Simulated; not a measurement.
# InP structure problem

```cif
data_In4P4
_chemical_formula_sum 'In4 P4'
_space_group_name_H-M_alt 'P42/mnm'
_space_group_IT_number 136
_space_group_name_Hall '-P 4n 2n'
_cell_length_a 7.20178
_cell_length_b 7.20178
_cell_length_c 4.18676
_cell_angle_alpha 90.000
_cell_angle_beta 90.000
_cell_angle_gamma 90.000
loop_
_atom_site_label
_atom_site_type_symbol
_atom_site_symmetry_multiplicity
_atom_site_Wyckoff_symbol
_atom_site_fract_x
_atom_site_fract_y
_atom_site_fract_z
_atom_site_occupancy
In1 In 4 g 0.17766 0.17766 0.50000 1
P1 P 4 f 0.31832 0.31832 0.00000 1
```

Question: Compute the powder pattern for Cu Kα radiation (λ = 1.54184 Å).

Answer: Simulated powder pattern, Cu Kα, λ = 1.54184 Å (kinematic, ideal powder, no thermal factors, no anomalous dispersion; the 30 strongest lines at most, above 1 %, up to 2θ = 90°):

```
2θ (°)  d (Å)  I/Imax (%)          hkl
------  -----  ----------  -----------
17.41   5.092          21        (110)
24.59   3.620          95        (101)
24.72   3.601          96        (200)
27.58   3.234          79        (111)
27.70   3.221          62        (210)
35.15   2.553          28        (211)
35.25   2.546          14        (220)
39.57   2.277          25        (310)
41.51   2.175          17        (221)
43.22   2.093          27        (002)
43.45   2.083         100        (301)
50.42   1.810          26        (202)
50.63   1.803          49        (321)
52.11   1.755          22        (212)
52.38   1.747          16        (410)
54.02   1.697          24        (330)
56.95   1.617         6.9        (222)
60.03   1.541          14        (312)
61.72   1.503          15        (421)
68.95   1.362          18  (501)+(431)
69.89   1.346         5.5        (113)
70.17   1.341          13        (412)
70.35   1.338         6.2        (511)
71.56   1.318          21        (332)
74.48   1.274         9.6        (521)
77.24   1.235          11        (530)
78.53   1.218         5.2        (441)
79.43   1.207          16        (303)
79.92   1.200         6.8        (600)
84.73   1.144          11        (323)
```

Relaxed structure: r2SCAN, not spin-polarised, no dispersion term. This is a model phase: the elements were set into a structure type, and it need not exist. Analysis: spglib and pymatgen, 0.01 Å.
